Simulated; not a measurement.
### Question
Each is relaxed and computed with DFT-PBEsol with PAW potentials. Which is the only metal?
A) AlInSb2, R3m (Al on 3a, In on 3a, Sb on 3a, Sb on 3a)
B) GaSb, Immm (Ga on 2a, Sb on 2c)
C) Sr2GaSbO6, Fm-3m (Sr on 8c, Ga on 4a, Sb on 4b, O on 24e)
D) GaN, P6_222 (Ga on 3d, N on 3c)

### Answer
B, GaSb, Immm (Ga on 2a, Sb on 2c). GaSb: metal; Sr2GaSbO6: gap 1.12 eV (direct); AlInSb2: gap 0.41 eV (direct); GaN: gap 1.47 eV. Typed or built starts, not in the databases checked: GaN, P6_222 (Ga on 3d, N on 3c). Not the usual ambient phase: GaSb, Immm (Ga on 2a, Sb on 2c); GaN, P6_222 (Ga on 3d, N on 3c). Standing as an ambient phase not checked: Sr2GaSbO6, Fm-3m (Sr on 8c, Ga on 4a, Sb on 4b, O on 24e); AlInSb2, R3m (Al on 3a, In on 3a, Sb on 3a, Sb on 3a). Perhaps ordered models of mixed-site phases: AlInSb2, R3m (Al on 3a, In on 3a, Sb on 3a, Sb on 3a). All cells were relaxed under the symmetry of their starts (and spin orders); stability against distortions was not tested throughout. The GaSb cell has an imaginary optical mode at Γ (14i cm⁻¹), so it is a symmetry-held structure rather than a minimum at this level. Scalar-relativistic: spin–orbit coupling is off unless named, which matters more the heavier the elements.

Potentials: the later of the program's two PAW sets.
